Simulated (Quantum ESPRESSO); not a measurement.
Field gradients of BaReH₉ from a PBE PAW density (pw.x of a modified build of Quantum ESPRESSO, JTH datasets) with the all-electron reconstruction of Petrilli and co-workers, 30 Ha, k-mesh 5×5×3 through Γ:

```yaml
crystal:
  lattice:
    - [5.22524, 0.00000, 0.00000]
    - [-2.61262, 4.52519, 0.00000]
    - [0.00000, 0.00000, 9.69047]
  atoms:
    - { symbol: Ba, position: [0.00000, 0.00000, 0.50000] }
    - { symbol: Ba, position: [0.00000, 0.00000, 0.00000] }
    - { symbol: Re, position: [0.66667, 0.33333, 0.75000] }
    - { symbol: Re, position: [0.33333, 0.66667, 0.25000] }
    - { symbol: H, position: [0.53321, 0.06643, 0.87364] }
    - { symbol: H, position: [0.46679, 0.93357, 0.12636] }
    - { symbol: H, position: [0.46679, 0.53321, 0.37364] }
    - { symbol: H, position: [0.53321, 0.46679, 0.62636] }
    - { symbol: H, position: [0.93357, 0.46679, 0.87364] }
    - { symbol: H, position: [0.06643, 0.53321, 0.12636] }
    - { symbol: H, position: [0.46679, 0.93357, 0.37364] }
    - { symbol: H, position: [0.53321, 0.06643, 0.62636] }
    - { symbol: H, position: [0.53321, 0.46679, 0.87364] }
    - { symbol: H, position: [0.46679, 0.53321, 0.12636] }
    - { symbol: H, position: [0.06643, 0.53321, 0.37364] }
    - { symbol: H, position: [0.93357, 0.46679, 0.62636] }
    - { symbol: H, position: [0.29943, 0.14971, 0.75000] }
    - { symbol: H, position: [0.70057, 0.85029, 0.25000] }
    - { symbol: H, position: [0.14971, 0.29943, 0.25000] }
    - { symbol: H, position: [0.85029, 0.70057, 0.75000] }
    - { symbol: H, position: [0.85029, 0.14971, 0.75000] }
    - { symbol: H, position: [0.14972, 0.85029, 0.25000] }
```
The geometry is a computed Materials Project entry, not a measured one. It is BaReH9 in P6₃/mmc; whether this form has been observed was not checked. Stability against distortions was not tested. Forces on the atoms reach 0.18 eV/Å at this level. The run has no spin polarisation.

Vzz is the sum of three terms, each taken along its main axis: the smooth valence density, the ions (nucleus and frozen core) with the augmentation charges of all other spheres, and the all-electron minus smooth density in the atom's own sphere. The split hangs on the datasets.  Cores are frozen. Against all-electron runs on small test molecules, this scheme's |Vzz| missed by −3 to +1 % on H. Ba, Re had no test against all-electron runs. Spin–orbit coupling is left out, a limit on Ba, Re.

```tsv
site	smooth valence density	ions and other spheres	own sphere	Vzz (a.u.)
Ba (atoms 1, 2)	-0.051	0.048	___	___
Re (atoms 3, 4)	0.004	-0.004	___	___
H1 (atoms 5, 6, 7, 8, 9, 10, …)	-0.646	0.767	___	___
H2 (atoms 17, 18, 19, 20, 21, 22)	-0.744	0.886	___	___
```

### Question
Some entries are withheld; supply them.

### Answer

- Ba (atoms 1, 2), own sphere: -0.303
- Ba (atoms 1, 2), Vzz (a.u.): -0.306
- Re (atoms 3, 4), own sphere: 0.392
- Re (atoms 3, 4), Vzz (a.u.): 0.392
- H1 (atoms 5, 6, 7, 8, 9, 10, …), own sphere: 0.000
- H1 (atoms 5, 6, 7, 8, 9, 10, …), Vzz (a.u.): 0.121
- H2 (atoms 17, 18, 19, 20, 21, 22), own sphere: 0.000
- H2 (atoms 17, 18, 19, 20, 21, 22), Vzz (a.u.): 0.141
